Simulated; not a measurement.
**How far is this TeMo2 from the hull?**

Level of theory: DFT PBE, scalar-relativistic, plane waves, PAW. All cells share a 420 eV cutoff and Γ-centred k meshes spaced about 0.3 Å⁻¹ or finer (0.25 for metals, 2π included). No spin polarisation.

The zero of energy is the elements' standard structures at the same level; no fitted shifts are applied.

Temperature and zero-point effects are left out. Spin–orbit coupling, which can matter for Te, is left out. The reference form of Te is held partly by dispersion forces, which this level lacks.

The competitors are the elements and 2 reference phases of this chemical system (from databases or known types: Te2Mo, Te4Mo3), relaxed at the same level; other known phases may be missing.

The candidate was reached from: a relaxed cell, shaken at random and relaxed again.

```cif
data_structure
_symmetry_space_group_name_H-M 'Pmn2_1'
_symmetry_Int_Tables_number 31
_cell_length_a 4.3031
_cell_length_b 6.7984
_cell_length_c 4.0668
_cell_angle_alpha 90.000
_cell_angle_beta 90.000
_cell_angle_gamma 90.000
_cell_volume 118.97
loop_
_atom_site_label
_atom_site_type_symbol
_atom_site_symmetry_multiplicity
_atom_site_Wyckoff_symbol
_atom_site_fract_x
_atom_site_fract_y
_atom_site_fract_z
_atom_site_occupancy
Te1 Te 2 a 0.00000 0.17104 0.00276 1
Mo1 Mo 2 a 0.50000 0.51477 0.96927 1
Mo2 Mo 2 a 0.00000 0.73563 0.02793 1
```

Problem. Into what would it decompose?

Solution. Its formation energy is 0.271 eV/atom. The lowest competing mixture at this composition is this:

```tsv
phase	space group	source	share of atoms	ΔE_f (eV/atom)
Mo	-	element	0.4167	0.000
Te4Mo3	R-3 (No. 148)	Materials Project	0.5833	-0.248
```

The mixture lies at -0.145 eV/atom, and the candidate lies 0.42 eV/atom above it. The candidate matches no cell in the subsets of the Crystallography Open Database and the Materials Project at hand. The margin is far too high for a likely synthesis.
